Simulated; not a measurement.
An unnamed-code run. Input:

Unnamed-code input:
```yaml
crystal:
  lattice:
    - [-3.2624481966, 3.2624481966, 3.2624481966]
    - [3.2624481966, -3.2624481966, 3.2624481966]
    - [3.2624481966, 3.2624481966, -3.2624481966]
  atoms:
    - { symbol: Sb, position: [0.6897665813, 0.0, 0.0] }
    - { symbol: Sb, position: [0.0, 0.6897665813, 0.0] }
    - { symbol: Sb, position: [0.0, 0.0, 0.6897665813] }
    - { symbol: Sb, position: [0.3102334187, 0.3102334187, 0.3102334187] }
kpoints:
  mp_grid: { grid: [9, 9, 9] }
basis: { xc_grid: 2 }
hamiltonian:
  xc: lda
  pseudopotentials: { paw: { folder: ./paw }, kind: paw }
scf:
  occupations: { method: gaussian, width: 0.05 }
relax:
  f_tol: 0.002
  max_steps: 60
  cell: { stress_tol: 0.008 }
output: { eigenvalues: true }
```

Output (shortened):

```
Relaxation: its limit of steps is 60 (relax.max_steps)
Pseudopotentials: kind: paw
Pseudopotential: Sb, paw, valence charge 15
Functional definition: SPW92
Crystal: 4 atoms, lattice volume = 138.896 Å³
Basis set: ecut = 420 eV, 2731 PW (Γ), exchange–correlation on 80×80×80 points (8 copies of the dense FFT grid, shifted against one another)
Bands: 36, of which v1, the nominal top of the filled ones, is band 30 counted from 1 (29 counted from 0)
Symmetry: 24 space group operations
Space group: I-43m (ITA 217), of the structure as read, at distance tolerance 5.2e-5 Å
k-points: 35 of 729 (time reversal used)
PAW frozen core: Sb, regenerated for the run's functional, and the local potential with it
Initial density: superposition of atomic densities (chi_scale 0.1, normalization cell)
Initial wavefunctions: pseudopotential atomic-orbital guess
Eigensolver: davidson
Functional: x = slater, c = lda
all-band conjugate gradients solve this SCF's bands
SCF 1 converged in 8 iterations: F = -25342.182993 eV  dr2 = 3.37e-9
relax step   1: F+E_penalty+E_count = -25342.18299286 eV  Δ(F+E_penalty+E_count) = +0.000e0 eV  max|allowed force component| = 2.092e-2 eV/Å  Δτ_max = 0.0000 Å  P = +0.178 GPa  Ω = 138.896 Å³  (8 SCF iters, dr2 threshold 1.00e-7 eV, accepted)
density extrapolation: transplant  |δρ|_rms = 1.169e-2 e/Å³  SAD shift = 4.841e-2 e/Å³
Crystal: 4 atoms, lattice volume = 142.119 Å³
Basis set: ecut = 420 eV, 2779 PW (Γ), exchange–correlation on 80×80×80 points (8 copies of the dense FFT grid, shifted against one another)
Initial density: handed on by an earlier stage of this run
Initial wavefunctions: those handed on with the density
SCF 2 converged in 5 iterations: F = -25342.185397 eV  dr2 = 2.28e-8
relax step   2: F+E_penalty+E_count = -25342.18539666 eV  Δ(F+E_penalty+E_count) = -2.404e-3 eV  max|allowed force component| = 7.016e-3 eV/Å  Δτ_max = 0.0167 Å  P = -0.061 GPa  Ω = 142.119 Å³  energy of the carried Pulay correction = -4.124e-4 eV  (5 SCF …
density extrapolation: transplant  |δρ|_rms = 1.181e-2 e/Å³  SAD shift = 2.126e-3 e/Å³
Crystal: 4 atoms, lattice volume = 141.811 Å³
SCF 3 converged in 4 iterations: F = -25342.185432 eV  dr2 = 8.83e-9
relax step   3: F+E_penalty+E_count = -25342.18543218 eV  Δ(F+E_penalty+E_count) = -3.552e-5 eV  max|allowed force component| = 1.092e-2 eV/Å  Δτ_max = 0.0004 Å  P = +0.060 GPa  Ω = 141.811 Å³  energy of the carried Pulay correction = -3.735e-4 eV  (4 SCF …
density extrapolation: transplant  |δρ|_rms = 1.184e-2 e/Å³  SAD shift = 1.382e-3 e/Å³
Crystal: 4 atoms, lattice volume = 141.967 Å³
SCF 4 converged in 7 iterations: F = -25342.185450 eV  dr2 = 4.70e-13
relax step   4: F+E_penalty+E_count = -25342.18545038 eV  Δ(F+E_penalty+E_count) = -5.371e-5 eV  max|allowed force component| = 2.678e-5 eV/Å  Δτ_max = 0.0000 Å  P = -0.011 GPa  Ω = 141.967 Å³  energy of the carried Pulay correction = -3.931e-4 eV  (7 SCF iters, accepted)
density extrapolation: transplant  |δρ|_rms = 1.182e-2 e/Å³  SAD shift = 1.592e-3 e/Å³
Crystal: 4 atoms, lattice volume = 141.849 Å³
SCF 5 converged in 5 iterations: F = -25342.185469 eV  dr2 = 2.80e-11
relax step   5: F+E_penalty+E_count = -25342.18546923 eV  Δ(F+E_penalty+E_count) = -1.885e-5 eV  max|allowed force component| = 4.314e-5 eV/Å  Δτ_max = 0.0005 Å  P = +0.000 GPa  Ω = 141.849 Å³  energy of the carried Pulay correction = -3.782e-4 eV  (5 SCF …
Crystal: 4 atoms, lattice volume = 141.849 Å³
Initial wavefunctions: pseudopotential atomic-orbital guess (no wavefunctions were taken with the density)
SCF 6 converged in 6 iterations: F = -25342.185864 eV  dr2 = 9.34e-14
relax step   6: F+E_penalty+E_count = -25342.18586366 eV  Δ(F+E_penalty+E_count) = -3.944e-4 eV  max|allowed force component| = 1.239e-4 eV/Å  Δτ_max = 0.0000 Å  P = +0.001 GPa  Ω = 141.849 Å³  stress off target by 7.39e-4 GPa  SCF on the basis re-selected at …
SCF converged after 6 iterations
Free energy (F): -25342.185864 eV
Harris-Foulkes:  -25342.185864 eV  (|F-HF|=3.64e-12)
Internal energy: -25342.185854 eV  (E = F + TS)
E sigma→0 (E₀):  -25342.185859 eV
Entropy (-TS):   -0.000010 eV (-0.003 meV/atom)
Fermi energy:    7.155849 eV
--- Per-component energies (eV) ---
  E_band       = -802.342732
  E_kinetic    = 655.252763
  E_local      = -7400.979806  (includes V_loc(G=0)·N_el)
  E_nonlocal   = 1574.010057
  E_hartree    = 3083.624784
  E_xc         = -394.644950
  E_vxc        = -365.295790  (∫ρ·V_xc dr)
  E_paw        = -17576.962426  (= ΣΔE_a)
  E_vpaw       = -1432.580003  (= ΣTr[D̂ρ^β])
  E_aug_tail   = 0.000487  (compensation charges beyond the density's cutoff)
  E_ewald      = -5284.722005
  E_core_change = 2.235243  (= ΣΔE_core)
  E_smearing   = -0.000010  (= −TS)
  E_closure    =  0.000000  (closes the sum)
  Σ components = -25342.185864   (vs F -25342.185864, Δ=0.00e0)
--- Forces (eV/Å), atoms counted from 1 ---
  atom   1  Sb    -0.00012389     0.00012389     0.00012389
  atom   2  Sb     0.00012389    -0.00012389     0.00012389
  atom   3  Sb     0.00012389     0.00012389    -0.00012389
  atom   4  Sb    -0.00012389    -0.00012389    -0.00012389
  max |Σ_I F_I| component: 1.73e-16 eV/Å
--- Stress (GPa, compression-positive) ---
        0.000739       0.000000       0.000000
        0.000000       0.000739       0.000000
        0.000000       0.000000       0.000739
  P = ⅓ Tr σ = 0.0007 GPa (0.007 kbar)
  The stress holds the Pulay correction. Without it, at fixed plane waves, as pw.x and ABINIT print it: P = -0.0196 GPa
  The stress includes an estimate of the error left by incomplete SCF convergence (largest component  0.0000 GPa; it does not cover the PAW one-centre terms).
--- Band table (eV; the first three rows and the last of 35) ---
  k-point 0: bands = ["-21.4624", "-21.4047", "-21.4047", "-21.4047", "-21.3985", "-21.3985", "-21.2929", "-21.2929", "-21.2929", "-21.2494", "-21.2494", "-21.2480", "-21.2480", "-21.2480", "-21.2437", "-21.2437", "-21.2437", "-21.1885", "-21.1885", …
  k-point 1: bands = ["-21.4635", "-21.4053", "-21.4048", "-21.4044", "-21.3985", "-21.3985", "-21.2931", "-21.2926", "-21.2921", "-21.2501", "-21.2499", "-21.2482", "-21.2475", "-21.2473", "-21.2443", "-21.2437", "-21.2436", "-21.1882", "-21.1879", …
  k-point 2: bands = ["-21.4663", "-21.4066", "-21.4049", "-21.4037", "-21.3986", "-21.3985", "-21.2935", "-21.2919", "-21.2905", "-21.2518", "-21.2512", "-21.2485", "-21.2467", "-21.2458", "-21.2454", "-21.2438", "-21.2433", "-21.1875", "-21.1864", …
  k-point 34: bands = ["-21.4795", "-21.4053", "-21.4052", "-21.4052", "-21.3993", "-21.3992", "-21.2910", "-21.2910", "-21.2909", "-21.2550", "-21.2548", "-21.2548", "-21.2470", "-21.2468", "-21.2468", "-21.2381", "-21.2381", "-21.1804", "-21.1803", …
  band table: 36 of 36 bands, residual norms ≤ 1.0e-3 eV
--- Relaxed structure (5 steps of the walk, 4 accepted, 1 SCFs on fresh bases) ---
  F+E_penalty+E_count = -25342.18586366 eV   max|allowed force component| = 1.239e-4 eV/Å   (the final SCF, on the basis selected at the relaxed cell)
to start a new deck from the relaxed geometry:
  cell:  # Å, volume = 141.8486 Å³
    - [-3.2854009197050815, 3.2854009197050815, 3.2854009197050815]
    - [3.2854009197050815, -3.2854009197050815, 3.2854009197050815]
    - [3.2854009197050815, 3.2854009197050815, -3.2854009197050815]
  atoms:
    - { symbol: Sb, position: [0.6926337024279063, 0.0, 0.0] }
    - { symbol: Sb, position: [0.0, 0.6926337024279063, 0.0] }
    - { symbol: Sb, position: [0.0, 0.0, 0.6926337024279063] }
    - { symbol: Sb, position: [0.30736629757209366, 0.30736629757209366, 0.30736629757209366] }
```

Cost: about 2.2 core-minutes (a rough figure) on shared cores.

The start of the workflow was typed in or built on a structure type; neither database checked (COD, Materials Project) lists it. It is not the phase usual at ambient conditions (space group No. 166). The LDA relaxation kept the symmetry of its start; its stability against distortions is not shown here. A crystal of weakly bound molecules computed without a dispersion correction: the cell and the soft elastic constants depend strongly on that. Spin–orbit coupling is left out wherever it is not named.

Potentials: the earlier of the program's two PAW sets. The files were generated under PBE; for other functionals the program regenerates the frozen cores, and for LDA and PBEsol the local potential too.

The unnamed code is a plane-wave DFT program.
